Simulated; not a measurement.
BN:
```yaml
crystal:
  lattice:
    - [0.00000, 1.79028, 1.79028]
    - [1.79028, 0.00000, 1.79028]
    - [1.79028, 1.79028, 0.00000]
  atoms:
    - { symbol: N, position: [0.75000, 0.75000, 0.75000] }
    - { symbol: B, position: [0.00000, 0.00000, 0.00000] }
```

x, y and z are the axes in which the lattice vectors are written.

Give the high-frequency dielectric tensor and the Born effective charge tensors of the independent atoms from DFPT, LDA (plane waves, PAW).


ε∞:
```
4.57  0.00  0.00
0.00  4.57  0.00
0.00  0.00  4.57
```
Z* of atom 1 (N), rows: field, columns: displacement, in e:
```
-1.88   0.00   0.00
 0.00  -1.88   0.00
 0.00   0.00  -1.88
```
Z* of atom 2 (B), rows: field, columns: displacement, in e:
```
1.88  0.00  0.00
0.00  1.88  0.00
0.00  0.00  1.88
```


Space group F-43m (zinc blende). The cell was relaxed with LDA under the symmetry of its start; phonons on a q-mesh show no instability.

Potentials: the later of the program's two PAW sets.
